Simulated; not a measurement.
One crystal and one scan (scan of one atom of the cell) at two levels, PBEsol-D3(BJ) (plane waves to 420 eV, PAW, scalar-relativistic) and PBE-D3(BJ) (plane waves to 420 eV, PAW, scalar-relativistic), each from its own relaxed cell and on its own mesh. The cell shown is that of PBEsol-D3(BJ).

Starting cell, As (A7 type, space group R-3m):

```
CELL_PARAMETERS angstrom
      1.87288     1.08131     3.25124
     -1.87288     1.08131     3.25124
      0.00000    -2.16262     3.25124
ATOMIC_POSITIONS crystal
  As 0.23276 0.23276 0.23276
  As 0.76724 0.76724 0.76724
```

In each cell atom 2 (As, nearest neighbour As at 2.518 Å; its periodic images, 3.7 Å or more away, move with it) moves by s·(0.000, 0.000, 1.000) (along Cartesian z), the rest being held.

E stands for the smeared free energy. As was relaxed with its symmetry unable to fall. The PAW data are the program's earlier set. With partly filled bands, energies and forces of such displacements shift with the k mesh and the smearing. Percentages come from the unrounded values. Both scans cover s from -0.250 to 0.250 Å.

Results of PBEsol-D3(BJ):

- Lattice constant a (Å) = 3.746
- Lattice constant c (Å) = 9.75
- Relaxed volume (Å³/atom) = 19.75
- Energy at s = 0.250 Å (meV/cell) = 260
- Force along the line at s = -0.250 Å (eV/Å) = 0.504
- Force constant k = d²E/ds² at s = 0 (finite differences) (eV/Å²) = 7.29
- Zone-centre optical wavenumber from k (cm⁻¹) = 230
- Symmetry of the curve = not even: the positive side lies higher at ±0.250 Å
- Shape of the curve = one well within the scanned range, with its minimum at or next to zero displacement (the equivalent second well of the A7 structure lies beyond the negative end)

Q: What does PBE-D3(BJ) give for the same quantities?

A: 
```csv
quantity,PBE-D3(BJ),PBEsol-D3(BJ) − PBE-D3(BJ)
Lattice constant a (Å),3.784,-0.038 (-1.0 %)
Lattice constant c (Å),10.11,-0.36 (-3.5 %)
Relaxed volume (Å³/atom),20.89,-1.14 (-5.4 %)
Energy at s = 0.250 Å (meV/cell),268,-8 (-3 %)
Force along the line at s = -0.250 Å (eV/Å),0.914,-0.410 (-45 %)
Force constant k = d²E/ds² at s = 0 (finite differences) (eV/Å²),7.91,-0.62 (-7.8 %)
Zone-centre optical wavenumber from k (cm⁻¹),240,-10 (-4 %)
```

PBEsol-D3(BJ) gives the lower value for: lattice constant a; lattice constant c; relaxed volume; energy at s = 0.250 Å; force along the line at s = -0.250 Å; force constant k = d²E/ds² at s = 0; zone-centre optical wavenumber from k. Both give the same symmetry of the curve: not even: the positive side lies higher at ±0.250 Å. Both also give the same shape: one well within the scanned range, with its minimum at or next to zero displacement. Neither level is exact. The scans also differ in k mesh (12×12×12 for PBEsol-D3(BJ), 9×9×9 for PBE-D3(BJ)), so the 8 meV between the energies at s = 0.250 Å is too small to be put down to the functional.

(A displaced cell: forces are minus the slopes of the energy, force constants its curvatures, and phonons follow from these.)
